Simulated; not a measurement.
Unnamed-code input:

Unnamed-code input:
```yaml
crystal:
  lattice:
    - [-2.1530387363, 2.1530387363, 2.1530387363]
    - [2.1530387363, -2.1530387363, 2.1530387363]
    - [2.1530387363, 2.1530387363, -2.1530387363]
  atoms:
    - { symbol: Ca, position: [0.0, 0.0, 0.0] }
kpoints:
  mp_grid: { grid: [28, 28, 28] }
hamiltonian:
  xc: pbe
  dispersion: d3bj
  pseudopotentials: { kind: paw }
scf:
  occupations: { method: fermi_dirac, width: 0.1 }
elastic: { mode: relaxed_ion, stencil: two_point, amplitude: 0.005, f_tol: 0.0005 }
```

Output (shortened):

```
Pseudopotentials: kind: paw
Pseudopotential: Ca, paw, valence charge 10
Functional definition: PBE
Crystal: 1 atoms, lattice volume = 39.922 Å³
Basis set: ecut = 420 eV, 767 PW (Γ), exchange–correlation on 50×50×50 points (8 copies of the dense FFT grid, shifted against one another)
Bands: 9, of which v1, the nominal top of the filled ones, is band 5 counted from 1 (4 counted from 0)
Symmetry: 48 space group operations
Space group: Im-3m (ITA 229), of the structure as read, at distance tolerance 3.4e-5 Å
k-points: 624 of 21952
Initial wavefunctions: pseudopotential atomic-orbital guess
Eigensolver: davidson
Functional: x = pbe(κ = 0.804, μ = 0.2195149727645171), c = pbe(β = 0.06672455060314922)
all-band conjugate gradients solve this SCF's bands
SCF 1 converged in 9 iterations: F = -1817.105347 eV  dr2 = 5.78e-15
density extrapolation: transplant  |δρ|_rms = 7.176e-3 e/Å³  SAD shift = 3.383e-3 e/Å³
Crystal: 1 atoms, lattice volume = 39.723 Å³
Symmetry: 16 space group operations
k-points: 1639 of 21952
Initial density: handed on by an earlier stage of this run
Initial wavefunctions: those handed on with the density
SCF 2 converged in 8 iterations: F = -1817.105204 eV  dr2 = 4.60e-15
density extrapolation: first-order (α = -2.000)  |δρ|_rms = 7.176e-3 e/Å³  SAD shift = 3.357e-3 e/Å³
Crystal: 1 atoms, lattice volume = 40.122 Å³
Basis set: ecut = 420 eV, 775 PW (Γ), exchange–correlation on 50×50×50 points (8 copies of the dense FFT grid, shifted against one another)
SCF 3 converged in 6 iterations: F = -1817.105375 eV  dr2 = 8.63e-15
density extrapolation: transplant  |δρ|_rms = 7.176e-3 e/Å³  SAD shift = 1.923e-3 e/Å³
Crystal: 1 atoms, lattice volume = 39.922 Å³
Basis set: ecut = 420 eV, 771 PW (Γ), exchange–correlation on 50×50×50 points (8 copies of the dense FFT grid, shifted against one another)
Symmetry: 8 space group operations
k-points: 3060 of 21952
SCF 4 converged in 7 iterations: F = -1817.105298 eV  dr2 = 1.07e-14
density extrapolation: first-order (α = -2.000)  |δρ|_rms = 7.176e-3 e/Å³  SAD shift = 1.923e-3 e/Å³
Crystal: 1 atoms, lattice volume = 39.922 Å³
SCF 5 converged in 5 iterations: F = -1817.105298 eV  dr2 = 6.09e-14
SCF converged after 9 iterations
Free energy (F): -1817.105347 eV
Harris-Foulkes:  -1817.105347 eV  (|F-HF|=0.00e0)
Internal energy: -1817.057903 eV  (E = F + TS)
E sigma→0 (E₀):  -1817.081625 eV
Entropy (-TS):   -0.047444 eV (-47.444 meV/atom)
Fermi energy:    5.374176 eV
--- Per-component energies (eV) ---
  E_band       = -170.142974
  E_kinetic    = 276.187439
  E_local      = -831.841801  (includes V_loc(G=0)·N_el)
  E_nonlocal   = 63.749118
  E_hartree    = 277.985487
  E_xc         = -136.131858
  E_vxc        = -169.703296  (∫ρ·V_xc dr)
  E_paw        = -858.278154  (= ΣΔE_a)
  E_vpaw       = -64.505402  (= ΣTr[D̂ρ^β])
  E_aug_tail   = -0.000006  (compensation charges beyond the density's cutoff)
  E_ewald      = -608.485005
  E_disp       = -0.243121  (pairwise vdW)
  E_smearing   = -0.047444  (= −TS)
  E_closure    = 0.000000  (closes the sum)
  Σ components = -1817.105347   (vs F -1817.105347, Δ=0.00e0)
--- Forces (eV/Å), atoms counted from 1 ---
  atom   1  Ca     0.00000000     0.00000000     0.00000000
  max |Σ_I F_I| component: 0.0 eV/Å
--- Stress (GPa, compression-positive) ---
        0.067810       0.000000       0.000000
        0.000000       0.067810       0.000000
        0.000000       0.000000       0.067810
  P = ⅓ Tr σ = 0.0678 GPa (0.678 kbar)
  The stress holds the Pulay correction. Without it, at fixed plane waves, as pw.x and ABINIT print it: P = 0.0615 GPa
  The stress includes an estimate of the error left by incomplete SCF convergence (largest component 0.0000 GPa).
--- Band table (eV; the first three rows and the last of 624) ---
  k-point 0: bands = ["-36.5411", "-17.4486", "-17.4486", "-17.4486", "1.2255", "7.7670", "7.7670", "7.7670", "8.8804"]
  k-point 1: bands = ["-36.5409", "-17.4508", "-17.4494", "-17.4486", "1.2498", "7.7511", "7.7587", "7.7856", "8.8595"]
  k-point 2: bands = ["-36.5402", "-17.4573", "-17.4515", "-17.4486", "1.3222", "7.7048", "7.7298", "7.8413", "8.8045"]
  k-point 623: bands = ["-36.5075", "-17.5710", "-17.5710", "-17.5710", "5.3763", "5.3763", "9.5436", "9.5436", "9.5436"]
  band table: 9 of 9 bands, residual norms ≤ 1.0e-3 eV
--- Elastic constants: 2 strain directions × 2 members + reference (group order 48) ---
  dense FFT box of the reference and of every strained cell: 25×25×25
  strains applied: 11, 23; error gains: componentwise 1.00 (the most a stress slope's error grows in a printed constant), spectral 1.73 (1 for all six strains …
  pairwise dispersion correction: d3bj (s6 = 1.0, s8 = 0.7875, a1 = 0.4289, a2_bohr = 4.4407), with the weights of each atom's references fixed at the …
  C = ∂σ_k/∂η_j (tension-positive GPa; Voigt order 11 22 33 23 13 12):
        18.456     17.689     17.689      0.000      0.000      0.000
        17.689     18.456     17.689      0.000      0.000      0.000
        17.689     17.689     18.456      0.000      0.000      0.000
         0.000      0.000      0.000     15.903      0.000      0.000
         0.000      0.000      0.000      0.000     15.903      0.000
         0.000      0.000      0.000      0.000      0.000     15.903
  reference stress σ⁰ (GPa):     -0.068     -0.068     -0.068      0.000      0.000      0.000
  moduli (Voigt/Reuss/Hill, GPa): K = 17.94/17.94/17.94   G = 9.70/0.93/5.31   E = 14.50   ν = 0.365
  mechanically stable: yes (min eigenvalue of sym C = 0.77 GPa)
  strain η (Voigt 11):  stress-route row diagonal C_11 = 18.46 GPa, energy-path curvature d²(F+E_count+ΔE)/dδ²/Ω₀ = 18.45 GPa
         δ    σ_11 (GPa)             F (eV)   n_scf  n_hpsi   n_pw
    -5.000e-3      -0.1616       -1817.1052045       8  306926    790   relax 0 steps, max|allowed force component| 0.00e0 eV/Å
     5.000e-3       0.0229       -1817.1053749       6  286706    798   relax 0 steps, max|allowed force component| 0.00e0 eV/Å
  strain η (Voigt 23):  stress-route row diagonal C_44 = 15.90 GPa, energy-path curvature d²(F+E_count+ΔE)/dδ²/Ω₀ = 15.93 GPa
         δ    σ_23 (GPa)             F (eV)   n_scf  n_hpsi   n_pw
    -5.000e-3      -0.0795       -1817.1052976       7  535641    798   relax 0 steps, max|allowed force component| 0.00e0 eV/Å
     5.000e-3       0.0795       -1817.1052976       5  456766    798   relax 0 steps, max|allowed force component| 0.00e0 eV/Å
```

Cost: about 2.2 core-minutes (a rough figure) on shared cores.

This is a known high-temperature phase of the composition, computed here at zero pressure and temperature. The PBE+D3(BJ) relaxation kept the symmetry of its start; its stability against distortions is not shown here. The pairwise dispersion correction was not fitted to metals. As this level gives no gap, shear constants depend on the k-mesh and smearing (Fermi–Dirac, 0.1 eV here).

Potentials: the later of the program's two PAW sets.

The unnamed code is a plane-wave DFT program.
